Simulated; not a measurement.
**NaFeO2-type NaAcO2**

Level of theory: DFT, PBEsol, scalar-relativistic, no spin polarisation; plane waves to 600 eV with PAW datasets, Γ-centred 8×8×8 mesh, 0.05 eV Gaussian smearing. The datasets are the program's generated set soft_2.

```xyz
4
Lattice="1.8923 1.0925 5.5860 -1.8923 1.0925 5.5860 0.0000 -2.1850 5.5860" Properties=species:S:1:pos:R:3 pbc="T T T"
Na    0.0000    0.0000    8.3790
Ac    0.0000    0.0000    0.0000
O     0.0000    0.0000    4.3523
O     0.0000    0.0000   12.4057
```

The structure was built from a prototype; whether the compound forms in it isn't claimed.

The cell above was scaled in volume, and shape and atoms were relaxed at each volume within its symmetry. Energies are counted from the cell above.

Cell and atoms are those of this level's equilibrium.

```csv
V (Å³/atom),ΔE (meV/atom),P from the stress (GPa)
16.629,4.80,2.26
16.976,1.20,1.11
17.322,0.00,0.04
17.668,1.02,-0.95
18.015,4.06,-1.85
```

Problem. Do the energies and the pressures agree? Compare −ΔE/ΔV between neighbouring points (1 meV/Å³ = 0.1602 GPa) with the mean of their pressures.

Solution. 
```
interval (Å³/atom)  −ΔE/ΔV (GPa)  mean P (GPa)
    16.63 to 16.98           1.7           1.7
    16.98 to 17.32           0.6           0.6
    17.32 to 17.67          -0.5          -0.5
    17.67 to 18.01          -1.4          -1.4
```
They differ by 0.02 GPa at most.

Problem. What do the two routes give for V0, B0 and B0′?

Solution. A third-order Birch–Murnaghan fit of the energies: V0 = 17.33 Å³/atom, B0 = 51 GPa, B0′ = 3.3. A polynomial of P in ln V, with B = −dP/d ln V at P = 0: V0 = 17.34 Å³/atom, B0 = 51 GPa, B0′ = 3.0.

B0·V0 = 51.0 GPa × 17.33 Å³ = 5.52 eV/atom sets the scale: near the minimum ΔE ≈ ½ B0 V0 x², with x = V/V0 − 1, and a pressure of 0.5 GPa squeezes the volume by about 1 %. At the ends of the curve: x = −4.1 % predicts 4.5 meV/atom and the run gives 4.8; x = +3.9 % predicts 4.3 meV/atom and the run gives 4.1. The lopsidedness is anharmonic: atoms resist being pushed together more than being pulled apart.

 Scalar-relativistic only: spin–orbit splittings of the heavy atoms' levels are missing.

Wall times with 4 atoms in the input, where recorded: PBEsol single point, 16 s; PBEsol fixed-volume relaxation (4 runs), 18 to 21 s each. They ran on 4 threads of Intel Xeon Platinum 8259CL (Skylake/Cascade Lake). Launch command: `dft run input.yaml --threads 4 --pin off --max-ram 4096MiB --backend cpu --events-out ev --progress --plain --runs-dir out`. This isn't a like-for-like benchmark. The hosts were shared with other jobs. The program was a development build.
